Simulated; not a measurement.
hypothetical SnO₂ (space group P4_2/nmc)

```yaml
crystal:
  lattice:
    - [3.55777, 0.00000, 0.00000]
    - [0.00000, 3.55777, 0.00000]
    - [0.00000, 0.00000, 5.40266]
  atoms:
    - { symbol: Sn, position: [0.00000, 0.00000, 0.00000] }
    - { symbol: Sn, position: [0.50000, 0.50000, 0.50000] }
    - { symbol: O, position: [0.00000, 0.50000, 0.18202] }
    - { symbol: O, position: [0.00000, 0.50000, 0.68202] }
    - { symbol: O, position: [0.50000, 0.00000, 0.31798] }
    - { symbol: O, position: [0.50000, 0.00000, 0.81798] }
```

The relaxed cell is deformed in two ways at once: its volume V is scaled, and at that volume it is stretched along z (the c axis of the conventional cell) so that c/a changes. Fractional atomic positions are held.

These are PBEsol (plane waves to 420 eV, PAW, scalar-relativistic) values and carry that method's errors. k mesh 9×9×6 (Γ-centred), Fermi-Dirac smearing 0.05 eV. The energy includes the smearing's −TS. As the atoms are clamped, bonds stretch with the cell, which overstates energies and stresses. SnO2 was placed on the given prototype; in this space group it isn't among the measured cells at hand, so it is a hypothetical phase, unless it forms under other conditions; the measured ambient cells at hand have space group No. 136. SnO2 was relaxed with its symmetry unable to fall. ΔE is measured from the relaxed starting cell.

Estimate the ΔE (kJ/mol of atoms) for all points of the grid V/V₀ = 0.920, 0.960, 1.000, 1.040, 1.080 by (c/a)/(c/a)₀ = 0.920, 0.960, 1.000, 1.040, 1.080.

ΔE (kJ/mol of atoms), with V/V₀ across and (c/a)/(c/a)₀ down:

```tsv
(c/a)/(c/a)₀ \ V/V₀	0.920	0.960	1.000	1.040	1.080
0.920	8.09	4.76	4.13	5.62	8.78
0.960	5.47	1.84	0.96	2.25	5.25
1.000	5.19	1.20	0.00	1.02	3.79
1.040	6.78	2.38	0.83	1.53	4.02
1.080	9.84	5.02	3.09	3.45	5.63
```

(A scan under strain: stresses follow from slopes of the energy per volume, elastic moduli from its curvatures.)
